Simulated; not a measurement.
HfS₂ (Pca2_1), relaxed with PBE (plane waves, PAW): a = 6.392 Å, b = 6.077 Å, c = 6.170 Å, α = β = γ = 90.00°.

gap (eV): 1.20
ΔH_f (eV/atom): -1.43
B₀ by P(V) fit (GPa): 90.9
electron conductivity mass (mₑ): 0.84

Question: The same phase is relaxed and computed with PBEsol in the same code. What are the cell and these values now?

Answer: a = 6.321 Å, b = 5.978 Å, c = 6.077 Å, α = 90.00°, β = 90.00°, γ = 90.00°.

- gap (eV) = 0.99
- ΔH_f (eV/atom) = -1.49
- B₀ by P(V) fit (GPa) = 97.4
- electron conductivity mass (mₑ) = 0.83

Typed or built starts, not in the databases checked: HfS2, Pca2_1 (Hf on 4a, S on 4a, S on 4a). All cells were relaxed under the symmetry of their starts (and spin orders); stability against distortions was not tested throughout. Named crystals with no word on spin ran without spin polarisation. Spin–orbit coupling is left out wherever it is not named.

Potentials: the earlier of the program's two PAW sets. The files were generated under PBE; for other functionals the program regenerates the frozen cores, and for LDA and PBEsol the local potential too.

The program is a plane-wave DFT code.

Formation energies count from the lowest solids of the elements computed at the same level, not from gases.
